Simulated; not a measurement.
# YAl$_{2}$Ge$_{2}$ under strain

These are results of DFT PBEsol, scalar-relativistic, plane waves, PAW, not measurements. (420 eV cutoff, 12×12×6 k-mesh, Gaussian smearing of 0.10 eV, no spin polarisation)

Reference structure (relaxed):

```yaml
crystal:
  lattice:
    - [4.23607, 0.00000, 0.00000]
    - [-2.11804, 3.66855, 0.00000]
    - [0.00000, 0.00000, 6.54578]
  atoms:
    - { symbol: Y, position: [0.00000, 0.00000, 0.00000] }
    - { symbol: Al, position: [0.33333, 0.66667, 0.64611] }
    - { symbol: Al, position: [0.66667, 0.33333, 0.35389] }
    - { symbol: Ge, position: [0.33333, 0.66667, 0.25614] }
    - { symbol: Ge, position: [0.66667, 0.33333, 0.74386] }
```

Deformation: uniaxial strain along c, with the lengths of a and b and the atoms relaxed and the angles held, all within the symmetry that the strain leaves. Energies are extrapolated to zero smearing.

```csv
strain (%),ΔE (meV/atom),a (Å),b (Å),c (Å)
-3.0,5.3,4.279,4.279,6.349
-2.0,2.3,4.264,4.264,6.415
-1.0,0.5,4.250,4.250,6.480
+0.0,0.0,4.236,4.236,6.546
+1.0,0.6,4.222,4.222,6.611
+2.0,2.2,4.208,4.208,6.677
+3.0,4.8,4.194,4.194,6.742
```

What stiffness (1/V) d²E/dε² at zero strain does a cubic fit over all points give?

A cubic fit gives (1/V) d²E/dε² = 89 GPa at zero strain (Young's modulus along this axis, angles held).

How does the free axis a answer a small strain?

Between the innermost points its strain is -0.33 times the applied one.

Wall time of the runs with 5 atoms in the input, where recorded: PBEsol single point, 15 s on one thread of Arm Neoverse V1; PBEsol cell relaxation (6 runs), 66 to 86 s each on one thread of Intel Xeon 6975P-C (Granite Rapids). Launch command: `dft run input.yaml --threads 1 --pin off --max-ram 2560MiB --backend cpu --events-out ev --progress --plain --runs-dir out`. This isn't a like-for-like benchmark. The hosts were shared with other jobs. The program was a development build.
